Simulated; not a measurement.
Consider the following.

AlN:
```cif
data_Al4N4
_chemical_formula_sum 'Al4 N4'
_space_group_name_H-M_alt 'Fm-3m'
_space_group_IT_number 225
_space_group_name_Hall '-F 4 2 3'
_cell_length_a 4.03446
_cell_length_b 4.03446
_cell_length_c 4.03446
_cell_angle_alpha 90.000
_cell_angle_beta 90.000
_cell_angle_gamma 90.000
loop_
_atom_site_label
_atom_site_type_symbol
_atom_site_symmetry_multiplicity
_atom_site_Wyckoff_symbol
_atom_site_fract_x
_atom_site_fract_y
_atom_site_fract_z
_atom_site_occupancy
Al1 Al 4 b 0.50000 0.50000 0.50000 1
N1 N 4 a 0.00000 0.00000 0.00000 1
```
(The calculation used a cell of 2 atoms; values per cell refer to that cell.)

This is the PBE+D3(BJ)-relaxed structure.

All from PBE+D3(BJ) (plane waves, PAW), unless another level is named. Give the hole effective mass, band 2 of 3 at the edge.

0.92 along [100], 0.92 along [110], 2.1 along [111] (mₑ).

And the formation energy from the elements (no fitted shifts)?

-1336 meV/atom.

Predict the valence-band maximum.

at Γ.

This is a known high-pressure phase of the composition, computed here at zero pressure and temperature. The PBE+D3(BJ) relaxation kept the symmetry of its start; its stability against distortions is not shown here. The volume moved by -38 % from the start of the relaxation. The references are the lowest solids computed at this level, not always the standard phases (solids in place of the gases).

Potentials: the earlier of the program's two PAW sets.

Edges and masses are those of Kohn–Sham bands, whose gap is no quasiparticle gap.
